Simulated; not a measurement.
TiAl in space group P-6m2 (No. 187; Ti on 1a, Al on 1d) at seven volumes, DFT-PBEsol with PAW potentials, shape and atoms relaxed at each. One row is withheld.

```csv
V (Å³/atom),P (GPa)
14.768,12.31
15.255,7.62
15.742,3.54
16.229,-0.01
16.716,-3.09
17.203,-5.78
17.690,?
```

Task: Fit the shown pressures and predict the withheld one.

Result: Third-order Birch–Murnaghan: P = (3/2)B₀(x^(7/2) − x^(5/2))[1 + (3/4)(B′ − 4)(x − 1)] with x = (V₀/V)^(2/3). Least squares on the six rows gives V₀ = 16.228 Å³/atom, B₀ = 110.1 GPa, B′ = 3.62. At V = 17.690, x = 0.9441 and P = -8.12 GPa. The run itself gave -8.11 GPa.

The first step of the workflow began from a Materials Project structure, measured or hypothetical; the Crystallography Open Database copy checked does not list it. With Ti and Al taken as one species the cell has the higher symmetry P6_3/mmc, so it may be an ordered model of a mixed-site phase. It is not the phase usual at ambient conditions (space group No. 123). The PBEsol relaxation kept the symmetry of its start; its stability against distortions is not shown here. The run is not spin-polarised.

Potentials: the earlier of the program's two PAW sets. The files were generated under PBE; for other functionals the program regenerates the frozen cores, and for LDA and PBEsol the local potential too.
